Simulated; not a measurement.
Relaxed hypothetical Zn2BiN3 (space group Cmc2_1):

```yaml
crystal:
  lattice:
    - [5.15667, -2.95428, 0.00000]
    - [5.15667, 2.95428, 0.00000]
    - [0.00000, 0.00000, 5.58775]
  atoms:
    - { symbol: Zn, position: [0.66077, 0.99161, 0.70458] }
    - { symbol: Zn, position: [0.33923, 0.00839, 0.20458] }
    - { symbol: Zn, position: [0.00839, 0.33923, 0.70458] }
    - { symbol: Zn, position: [0.99161, 0.66077, 0.20458] }
    - { symbol: Bi, position: [0.68629, 0.31371, 0.19525] }
    - { symbol: Bi, position: [0.31371, 0.68629, 0.69525] }
    - { symbol: N, position: [0.66947, 0.98412, 0.07230] }
    - { symbol: N, position: [0.33053, 0.01588, 0.57230] }
    - { symbol: N, position: [0.01588, 0.33053, 0.07230] }
    - { symbol: N, position: [0.98412, 0.66947, 0.57230] }
    - { symbol: N, position: [0.67463, 0.32537, 0.59071] }
    - { symbol: N, position: [0.32537, 0.67463, 0.09071] }
```

The atoms are displaced by Q × the pattern below (from a DFPT mode at Γ, largest move 1; Q in Å), at fixed cell.

| atom | x | y | z |
|---|---|---|---|
| Zn1 | 0.575 | 0.785 | 0.231 |
| Zn2 | 0.575 | 0.785 | -0.231 |
| Zn3 | 0.575 | -0.785 | -0.231 |
| Zn4 | 0.575 | -0.785 | 0.231 |
| Bi5 | -0.365 | 0.000 | 0.000 |
| Bi6 | -0.365 | 0.000 | 0.000 |
| N7 | -0.081 | -0.341 | 0.100 |
| N8 | -0.081 | -0.341 | -0.100 |
| N9 | -0.081 | 0.341 | -0.100 |
| N10 | -0.081 | 0.341 | 0.100 |
| N11 | 0.230 | 0.000 | 0.000 |
| N12 | 0.230 | 0.000 | 0.000 |

Computed with PBE (plane waves to 420 eV, PAW, scalar-relativistic). k mesh 5×5×5 (Γ-centred), Fermi-Dirac smearing 0.05 eV. E stands for the smeared free energy. With partly filled bands, energies and forces of such displacements shift with the k mesh and the smearing. At this level Zn2BiN3 has a gap of only about 0.03 eV, less than the smearing width, so the smearing partly fills the band edges. Spin-orbit coupling is left out, though Bi is heavy. Zn2BiN3 was placed on the given prototype; in this space group it isn't among the measured cells at hand, so it is a hypothetical phase, unless it forms under other conditions. Zn2BiN3 was relaxed with its symmetry unable to fall. The zero of ΔE is the undisplaced structure.

| Q (Å) | ΔE (meV/cell) |
|---|---|
| -0.100 | 148 |
| -0.067 | 66 |
| -0.033 | 16 |
| 0.000 | 0 |
| 0.033 | 16 |
| 0.067 | 66 |
| 0.100 | 148 |

Which DFPT wavenumber at Γ belongs to this mode?
A. 409 cm⁻¹
B. 382 cm⁻¹
C. 157 cm⁻¹
D. 78 cm⁻¹

C, 157 cm⁻¹. The curvature of the scan gives 157 cm⁻¹

(For displaced atoms, the force is minus the slope of the energy, and its curvature is a force constant, which sets phonon frequencies.)
